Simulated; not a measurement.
A relaxed structure of SiC. Space group Fm-3m (No. 225), rock salt type. These are PBEsol (plane waves to 420 eV, PAW, scalar-relativistic) values and carry that method's errors.

```xyz
2
Lattice="0.0000 2.0168 2.0168 2.0168 0.0000 2.0168 2.0168 2.0168 0.0000" Properties=species:S:1:pos:R:3 pbc="T T T"
C      2.0168     2.0168     2.0168
Si     0.0000     0.0000     0.0000
```

```json
{
 "volume_per_atom": "8.20 Å³",
 "band_gap": "zero (metallic)",
 "Density of states at the Fermi level": "about 0.14 states/eV/atom (0.05 eV Fermi–Dirac broadening, 20×20×20 k-mesh)",
 "shortest_distances": "C–Si 2.02 Å; C–C 2.85 Å; Si–Si 2.85 Å",
 "k-mesh": "20×20×20"
}
```

Band energies at high-symmetry points (eV from the Fermi level; labels of this space group; no spin-orbit coupling), from −5 eV up to 2.1 eV:

| point | energies |
|---|---|
| Γ | 0.05 0.05 0.05 |
| X | -4.32 -4.32 -0.81 |
| U | -3.49 1.25 |
| K | -3.49 1.25 |
| L | -1.03 -1.03 |
| W | – |

No spin polarisation in the result.

It was reached from a disturbed copy of a Cmcm (No. 63) cell, against which it lies -0.36 eV/atom.

The relaxed structure has the type that SiC is known to take under pressure; here it was relaxed at zero pressure, from a generated start.
